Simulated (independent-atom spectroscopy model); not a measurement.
Model calculation of the refractive index n = 1 − δ + i β from Henke atomic scattering factors, independent atoms; the tables cover 30 eV to 30 keV.

The intended calculation: Dy₂Fe₁₂P₇, density 7.953 g/cm³, photon energy 929.7 eV.

**Question.** This was typed. What does the program do?

```yaml
formula: Dy2Fe12P7
density: -7.953   # g/cm3
photon_energy: 929.7   # eV
```

**Answer.** It refuses the input: density must be positive. The density has a minus sign. The sound input gives δ = 1.327e-03 and β = 6.040e-04.
